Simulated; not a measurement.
The relaxed structure here is a generated cell of Cr: the first start was made by placing the elements on the sites of a structure type, and the end was not matched to a known phase here, so it may be hypothetical. Known forms of Cr include space group No. 229.

One stationary structure of Cr. Calculation: r2SCAN (plane waves to 500 eV, PAW, scalar-relativistic).

```cif
data_Cr8
_chemical_formula_sum 'Cr8'
_space_group_name_H-M_alt 'P 1'
_space_group_IT_number 1
_cell_length_a 4.51139
_cell_length_b 4.51139
_cell_length_c 4.51139
_cell_angle_alpha 90.000
_cell_angle_beta 90.000
_cell_angle_gamma 90.000
loop_
_space_group_symop_operation_xyz
  'x, y, z'
loop_
_atom_site_label
_atom_site_type_symbol
_atom_site_fract_x
_atom_site_fract_y
_atom_site_fract_z
_atom_site_occupancy
Cr1 Cr 0.25000 0.00000 0.50000 1
Cr2 Cr 0.75000 0.00000 0.50000 1
Cr3 Cr 0.00000 0.50000 0.25000 1
Cr4 Cr 0.00000 0.50000 0.75000 1
Cr5 Cr 0.50000 0.25000 0.00000 1
Cr6 Cr 0.50000 0.75000 0.00000 1
Cr7 Cr 0.00000 0.00000 0.00000 1
Cr8 Cr 0.50000 0.50000 0.50000 1
```

### Question
Find the space group and the Wyckoff positions (tolerance 0.01 Å).

### Answer
Space group Pm-3n (No. 223); a = b = c = 4.5114 Å, α = β = γ = 90.00°

| atom | site | symmetry | x | y | z |
|---|---|---|---|---|---|
| Cr | 6c | -4m.2 | 0.0000 | 0.5000 | 0.2500 |
| Cr | 2a | m-3. | 0.0000 | 0.0000 | 0.0000 |

### Question
Give the shortest distances between elements (the closest pairs, up to four, under 3.6 Å).

### Answer
Cr–Cr 2.26 Å.

```json
{
  "volume_per_atom": "11.48 Å³",
  "band_gap": "zero (metallic)",
  "Density of states at the Fermi level": "about 0.45 states/eV/atom (0.05 eV Fermi–Dirac broadening, 10×10×10 k-mesh)",
  "magnetic_moment": "zero (the starting moments vanished)"
}
```

No spin polarisation in the result: the starting moments vanished. A magnetic state may lie lower.

The run could not lose the symmetry of its start; a randomly shaken copy of 8 atoms returns to this structure.

All atoms sit on sites fixed by symmetry, so only the cell could relax.
